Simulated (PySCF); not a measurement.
A molecule has these computed properties:

```
Property                                                                                             Value
----------------------------------------------------------------------------------------------  ----------
dipole moment (ωB97X/def2-TZVP, PySCF; gas phase, geometry B3LYP-D3(BJ)/def2-SVP)                   2.10 D
dipole moment (PBE/def2-TZVP, PySCF; gas phase, geometry r2SCAN-D4/def2-SVP)                        1.97 D
mean static polarisability (PBE/def2-TZVP, PySCF; gas phase, geometry r2SCAN-D4/def2-SVP)       48.8 bohr³
mean static polarisability (M06-2X/def2-TZVP, PySCF; gas phase, geometry r2SCAN-D4/def2-SVP)    47.8 bohr³
mean static polarisability (ωB97X/def2-TZVP, PySCF; gas phase, geometry B3LYP-D3(BJ)/def2-SVP)  47.7 bohr³
dipole moment (M06-2X/def2-TZVP, PySCF; gas phase, geometry r2SCAN-D4/def2-SVP)                     2.06 D
```

Task: To which candidate do these values belong?
A. C4H4N (SMILES C1=C[N]C=C1, multiplicity 2)
B. C5H7FO (SMILES C=C1C[C@@](C)(F)O1)
C. C4H3N2 (SMILES [c]1cncnc1, multiplicity 2)
D. C3H7BO2 (SMILES CB1OCCO1)

Result: A, C4H4N (SMILES C1=C[N]C=C1, multiplicity 2). The others differ: C3H7BO2 (SMILES CB1OCCO1) has dipole moment 1.52 D (PBE/def2-TZVP, PySCF; gas phase, geometry PBE0-D3(BJ)/def2-SVP) and mean static polarisability 55.4 bohr³ (PBE/def2-TZVP, PySCF; gas phase, geometry PBE0-D3(BJ)/def2-SVP); C4H3N2 (SMILES [c]1cncnc1, multiplicity 2) has dipole moment 0.92 D (PBE/def2-TZVP, PySCF; gas phase, geometry PBE-D3(BJ)/def2-SVP) and dipole moment 1.41 D (M06-2X/def2-TZVP, PySCF; gas phase, geometry PBE-D3(BJ)/def2-SVP); C5H7FO (SMILES C=C1C[C@@](C)(F)O1) has mean static polarisability 64.9 bohr³ (PBE/def2-TZVP, PySCF; gas phase, geometry B3LYP-D3(BJ)/def2-SVP) and dipole moment 2.31 D (PBE/def2-TZVP, PySCF; gas phase, geometry B3LYP-D3(BJ)/def2-SVP).
